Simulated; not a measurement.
LaN:
Space group Fm-3m (No. 225); a = b = c = 5.3053 Å, α = β = γ = 90.00°

```csv
atom,site,symmetry,x,y,z
La,4a,m-3m,0.0000,0.0000,0.0000
N,4b,m-3m,0.5000,0.5000,0.5000
```
(The calculation used a cell of 2 atoms; values per cell refer to that cell.)

Relaxed with r²SCAN. Independent-particle spectrum: no excitons, no local fields, no scissors shift; 0.1 eV broadening; ε₁ of the summed bands alone.

Tabulate the dielectric function from r²SCAN (plane waves, PAW).



| E (eV) | ε₁ xx | ε₂ xx |
|---|---|---|
| 0.0 | 12.81 | 0.00 |
| 0.4 | 16.23 | 2.75 |
| 0.8 | 9.65 | 6.38 |
| 1.2 | 7.58 | 5.16 |
| 1.6 | 6.75 | 4.41 |
| 2.0 | 6.32 | 3.93 |
| 2.4 | 6.09 | 3.62 |
| 2.8 | 5.98 | 3.47 |
| 3.2 | 5.58 | 3.52 |
| 3.6 | 5.76 | 2.85 |
| 4.0 | 6.13 | 2.63 |
| 4.4 | 7.23 | 2.48 |
| 4.8 | 9.07 | 4.33 |
| 5.2 | 6.49 | 7.82 |
| 5.6 | 5.50 | 7.29 |
| 6.0 | 4.33 | 6.29 |
| 6.4 | 4.78 | 5.94 |
| 6.8 | 5.29 | 6.90 |
| 7.2 | 4.12 | 8.07 |
| 7.6 | 4.40 | 9.56 |
| 8.0 | -0.21 | 11.92 |
| 8.4 | -2.54 | 9.62 |
| 8.8 | -7.43 | 5.27 |
| 9.2 | -3.81 | 2.50 |
| 9.6 | -2.46 | 1.92 |
| 10.0 | -1.75 | 1.95 |
| 10.4 | -1.59 | 1.44 |
| 10.8 | -1.29 | 1.05 |
| 11.2 | -0.64 | 0.59 |
| 11.6 | -0.14 | 0.48 |
| 12.0 | 0.30 | 0.41 |

From ε at 0.8 eV (xx: 9.65 + 6.38i), find n, k, the normal reflectivity and the absorption coefficient.

n = 3.26, k = 0.979, R = 32 %, α = 2kE/ħc = 79000 cm⁻¹.

With all bands, ε∞ without local fields is 12.8.

The start of the workflow was typed in or built on a structure type; the Crystallography Open Database files this formula in space group No. 225, but the cells were not matched. Whether it is the stable phase at ambient conditions was not checked. The cell was relaxed with r²SCAN under the symmetry of its start; its stability against distortions is not shown here. Spin–orbit coupling is left out wherever it is not named.

Potentials: the later of the program's two PAW sets.
